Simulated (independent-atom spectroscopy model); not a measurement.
Calculated for a thin film: kinematic factor at the mean atomic weight, Rutherford cross section in the laboratory frame with L'Ecuyer screening, area = atoms × cross section. Energy loss, isotope splitting and nuclear resonances are left out, resolution is ideal, and atoms about as light as the ion give no peak. Conditions: 2 MeV ⁴He ions, scattering angle 165°.

Question: Which composition gives this spectrum?

| energy (keV) | relative intensity |
| --- | --- |
| 1610 | 34.8 |
| 1803 | 67.2 |
| 1843 | 100.0 |

In this model the signal per atom, relative to the largest, is 0.174 for the peak at 1610, 0.672 for the peak at 1803, 1.00 for the peak at 1843.

A. EuGe₇Ir₃
B. EuGe₃Ir
C. EuGe₂Ir
D. EuGe₂Ir₂

Answer: C. Assignments: 1610 Ge, 1803 Eu, 1843 Ir. Intensity over signal per atom gives Ge 34.8/0.174 ≈ 200, Eu 67.2/0.672 ≈ 100, Ir 100.0/1.00 ≈ 100, in the ratio 2 : 1 : 1.
